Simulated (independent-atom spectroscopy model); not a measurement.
**NaGaSi₂O₆: microprobe k-ratios**

Material: NaGaSi₂O₆, density 3.73 g/cm³ (from a DFT-relaxed cell). k-ratios are calculated against notional pure-element standards by Monte Carlo with 8000 tracks; absorption is included, secondary fluorescence is not, and H to Be give no line. Absorption of lines under 1 keV comes from tables that are poor there, so their k-ratios are uncertain by tens of per cent; lines near an edge of the matrix are ill-defined too.

Beam 15 keV at normal incidence, take-off angle 40°.

```
 line  mass share (%)  k-ratio  k / mass fraction  escaping fraction  mean depth (nm)
Na Kα             9.4   0.0599               0.64               0.53              510
Ga Lα            28.5    0.176               0.62               0.51              510
Si Kα            22.9    0.164               0.71               0.64              490
 O Kα            39.2    0.222               0.57               0.34              530
```

Run: 0.41 s of CPU time on 1 thread of Intel(R) Xeon(R) Processor @ 2.60GHz (shared host), peak memory 0.87 GiB. The time includes the standards where they had not yet been cached.
